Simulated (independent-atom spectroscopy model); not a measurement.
## TiSi₂: electron backscattering and penetration

Material: TiSi₂, density 4.02 g/cm³ (nominal value). Monte Carlo simulation with 6000 electron tracks, free-atom Dirac elastic cross sections and the Joy-Luo stopping power; no straggling, secondaries or channelling.

Input settings:

```yaml
task: "sem"
elements: ["Ti", "Si"]
counts: [1, 2]
density: 4.02   # g/cm^3
beam_energy: [5, 15, 20]   # keV
tilt: 0   # deg
```

Beam tilt 0° from the normal.

```
beam (keV)  backscatter coefficient  mean exit energy / beam energy  depth holding 99 % of tracks (nm)  median deposition depth (nm)  radius holding 90 % of exits (nm)
         5                     0.21                            0.63                                220                            73                                120
        15                     0.21                            0.64                               1400                           470                                800
        20                     0.20                            0.63                               2200                           780                               1300
```

Run: 1.7 s of CPU time on 1 thread of Intel(R) Xeon(R) Processor @ 2.60GHz (shared host), peak memory 0.87 GiB.
